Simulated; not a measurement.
Values for one crystal, relaxed and computed with an electronic-structure code at the PBEsol level (PAW); other levels are named.

Volume per atom: 7.76 Å³
Electronic character: metallic (no gap)
Elastic constants (relaxed ions, GPa): C11 = 611, C12 = 204, C44 = 44.3
Mechanical stability: stable (all eigenvalues of C positive)
Pressure derivative B′: 4.5
Young's modulus: 239 GPa
Density of states at the Fermi level: 1.2 states/eV per atom (mean over ±0.08 eV)

Which compound is it?
A) SnMo2C, P6_3/mmc (Sn on 2d, Mo on 4f, C on 2a)
B) Cr2C, P4/nmm (Cr on 2a, Cr on 2c, C on 2c)
C) CoGe2, P6/mmm (Co on 1a, Ge on 2d)
D) CoC, rock salt

D, CoC, rock salt

Space group Fm-3m (rock salt). The start of the workflow was typed in or built on a structure type; neither database checked (COD, Materials Project) lists it. Its standing as an ambient phase is unchecked. Symmetry was held in the PBEsol relaxation; its stability against distortions is not shown here. The workflow began spin-polarised and lost its moments. The cell computed holds one magnetic atom, so no antiferromagnetic order was within reach. Its formation energy is positive at this level, so the cell may be metastable or incomplete. As this level gives no gap, shear constants depend on the k-mesh and smearing (Fermi–Dirac, 0.1 eV here). On the denser mesh and wider smearing of the elastic run this cell carries a stress of 0.3 GPa.

Potentials: the earlier of the program's two PAW sets. The files were generated under PBE; for other functionals the program regenerates the frozen cores, and for LDA and PBEsol the local potential too.
